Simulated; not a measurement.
Ir$_{3}$W (Cu3Au type, Pm-3m), PBEsol in a plane-wave PAW code, all energies at zero smearing, with the estimated change up to a 700 eV cutoff added, with one set of potentials and settings (totals compare only within such a set). Cell of 4 atoms (3 Ir, 1 W): -45660.076 eV.

```tsv
element	reference phase	E (eV/atom)
Ir	Fm-3m, 1 atoms in the cell	-11800.4472
W	Im-3m, 1 atoms in the cell	-10257.5790
```

Formation energy per atom, worked out: (-45660.076 − 3×(-11800.4472) − 1×(-10257.5790))/4 = -0.289 eV/atom (-28 kJ per mol of atoms), at 0 K, without zero-point energy or fitted corrections.

A made-up cell: these elements were put on the sites of a structure type; neither database checked (COD, Materials Project) lists it. COD files the formula under space group No. 194. Whether it is the stable phase at ambient conditions was not checked. The cell was relaxed with PBEsol under the symmetry of its start; whether a distortion lowers the energy is not shown. The run is not spin-polarised. The references are the lowest solids computed at this level, not always the standard phases. Scalar-relativistic: spin–orbit coupling is off unless named, which matters more the heavier the elements.

Potentials: the earlier of the program's two PAW sets. The files were generated under PBE; for other functionals the program regenerates the frozen cores, and for LDA and PBEsol the local potential too.
